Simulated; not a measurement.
KBr (rock salt, Fm-3m) at seven volumes, DFT-PBE with PAW potentials, scaled uniformly. One row is withheld.

```tsv
V (Å³/atom)	P (GPa)	gap on the k-mesh (eV)
34.296	1.59	4.56
35.427	0.97	4.47
36.558	0.44	4.39
37.688	0.00	4.31
38.819	-0.37	4.24
39.950	-0.68	4.17
41.080	?	?
```

### Question
Fit the shown pressures and predict the withheld one.

### Answer
P = (3/2)B₀(x^(7/2) − x^(5/2))[1 + (3/4)(B′ − 4)(x − 1)] with x = (V₀/V)^(2/3). Least squares on the six rows gives V₀ = 37.691 Å³/atom, B₀ = 13.4 GPa, B′ = 4.78. At V = 41.080, x = 0.9442 and P = -0.94 GPa. The run itself gave -0.94 GPa.

### Question
Do the same for the gap.

### Answer
A parabola in y = ln(V/V₀) gives E_g = 4.31 + (-2.5)y + (1)y² eV; at y = 0.0861 that is 4.10 eV. The run gave 4.10 eV.

The cell was relaxed with PBE under the symmetry of its start. Spin–orbit coupling is left out wherever it is not named.

Potentials: the later of the program's two PAW sets.
